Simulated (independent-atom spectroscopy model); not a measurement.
Tl₂CuF₄: ion backscattering

Material: Tl₂CuF₄, density 7.812 g/cm³ (from a DFT-relaxed cell). Simulated ion backscattering from a thin film (Rutherford cross sections with L'Ecuyer screening, mean atomic weights, no energy loss or resonances); ideal resolution, and atoms about as light as the ion give no peak.

Conditions: 3 MeV ⁷Li ions, scattering angle 170°.

```csv
energy (keV),assignment,relative intensity,kinematic factor,cross section (b/sr)
644,F,1.9,0.2146,0.0797
1932,Cu,6.4,0.6440,1.07
2618,Tl,100.0,0.8726,8.46
```

Question: How do the shares of the listed intensity compare with the atomic fractions?

Answer: Tl: 92.4 % of the intensity, 28.6 % of the atoms; Cu: 5.9 % of the intensity, 14.3 % of the atoms; F: 1.7 % of the intensity, 57.1 % of the atoms. The Rutherford cross section grows roughly as Z².
